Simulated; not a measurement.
An input:

Input:
```yaml
crystal:
  lattice:
    - [5.8395283647, 0.0, 0.0]
    - [0.0, 3.7195729811, 0.0]
    - [0.0, 0.0, 9.0428880884]
  atoms:
    - { symbol: Ti, position: [0.5078191454, 0.25, 0.8644214864] }
    - { symbol: Ti, position: [0.4921808546, 0.75, 0.1355785136] }
    - { symbol: Ti, position: [0.9921808546, 0.75, 0.3644214864] }
    - { symbol: Ti, position: [0.0078191454, 0.25, 0.6355785136] }
    - { symbol: O, position: [0.4639024721, 0.75, 0.9169605724] }
    - { symbol: O, position: [0.5360975279, 0.25, 0.0830394276] }
    - { symbol: O, position: [0.0360975279, 0.25, 0.4169605724] }
    - { symbol: O, position: [0.9639024721, 0.75, 0.5830394276] }
    - { symbol: O, position: [0.7773898439, 0.25, 0.7753541677] }
    - { symbol: O, position: [0.2226101561, 0.75, 0.2246458323] }
    - { symbol: O, position: [0.7226101561, 0.75, 0.2753541677] }
    - { symbol: O, position: [0.2773898439, 0.25, 0.7246458323] }
kpoints:
  mp_grid: { grid: [5, 8, 3] }
hamiltonian:
  xc: r2scan
  pseudopotentials: { kind: paw }
scf:
  occupations: { method: gaussian, width: 0.01 }
relax:
  f_tol: 0.01
  max_steps: 60
  cell: { stress_tol: 0.015 }
output: { eigenvalues: true }
```

How many symmetry operations and irreducible k-points will the run report?

8 operations, 30 of 120 k-points.

With a cutoff of 500 eV, how many plane waves at Γ?

5017.

It took very roughly 2.1 core-minutes on shared server cores.

Space group Pnma. The first step of the workflow began from a Materials Project structure, measured or hypothetical; the Crystallography Open Database files this formula in space group No. 62, but the cells were not matched. It is not the phase usual at ambient conditions (space group No. 61, 136, 141). The r²SCAN relaxation kept the symmetry of its start; its stability against distortions is not shown here. No spin polarisation was allowed.

Potentials: the later of the program's two PAW sets.

The program is a plane-wave DFT code.
